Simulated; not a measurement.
Zr:
Space group P6/mmm (No. 191); a = b = 4.971 Å, c = 3.108 Å, α = β = 90.00°, γ = 120.00°

| atom | site | symmetry | x | y | z |
|---|---|---|---|---|---|
| Zr | 1b | 6/mmm | 0.0000 | 0.0000 | 0.5000 |
| Zr | 2c | -6m2 | 0.3333 | 0.6667 | 0.0000 |

Relaxed at zero pressure with the unnamed program at the PBE+D3(BJ) level (PAW).

Question: The volume is raised by 9 % and shape and atoms relax at that volume. What pressure results, and how do the axes share the change?

Answer: -7.5 GPa; a 3.0 %, b 3.0 %, c 2.8 %; the energy rises by 50 meV/atom.

Question: Give the new structure.

Answer: 
Space group P6/mmm (No. 191); a = 5.1187 Å, b = 5.1187 Å, c = 3.1959 Å, α = 90.00°, β = 90.00°, γ = 120.00°

```
atom  site  symmetry       x       y       z
----  ----  --------  ------  ------  ------
Zr      1b     6/mmm  0.0000  0.0000  0.5000
Zr      2c      -6m2  0.3333  0.6667  0.0000
```

The phase is kept; no other phase was compared at this pressure.

This is a known high-pressure phase of the composition, computed here at zero pressure and temperature. The PBE+D3(BJ) relaxation kept the symmetry of its start; its stability against distortions is not shown here. The run is not spin-polarised. The pairwise dispersion correction was not fitted to metals. Axis ratios of metals converge slowly with the k-mesh, so a and c are less sure than the volume.

Potentials: the later of the program's two PAW sets.
